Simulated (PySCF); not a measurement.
# Data sheet of the cation BCl2+ (SMILES Cl[B+]Cl; charge +1, singlet, linear)

**Molecular properties.** Highest occupied level: -18.35 eV (CAM-B3LYP/def2-TZVPD, PySCF) [1]. Highest occupied level: -20.23 eV (HF/def2-TZVPD, PySCF) [2]. Highest occupied level: -18.30 eV (M06-2X/def2-TZVPD, PySCF) [2]. Highest occupied level: -15.65 eV (PBE/def2-TZVPD, PySCF) [1]. Mean static polarisability: 34.2 bohr³ (CAM-B3LYP/def2-TZVPD, PySCF) [1]. Mean static polarisability: 32.4 bohr³ (HF/def2-TZVPD, PySCF) [2]. Mean static polarisability: 34.2 bohr³ (M06-2X/def2-TZVPD, PySCF) [2]. Mean static polarisability: 35.2 bohr³ (PBE/def2-TZVPD, PySCF) [1]. Orbital gap: 11.18 eV (CAM-B3LYP/def2-TZVPD, PySCF) [1]. Orbital gap: 15.79 eV (HF/def2-TZVPD, PySCF) [2]. Orbital gap: 10.89 eV (M06-2X/def2-TZVPD, PySCF) [2]. Orbital gap: 6.33 eV (PBE/def2-TZVPD, PySCF) [1].

[1] gas phase, geometry B3LYP-D3(BJ)/def2-TZVP. [2] gas phase, geometry PBE-D3(BJ)/def2-TZVP.

Each value carries the errors of the level beside it; levels differ from row to row.
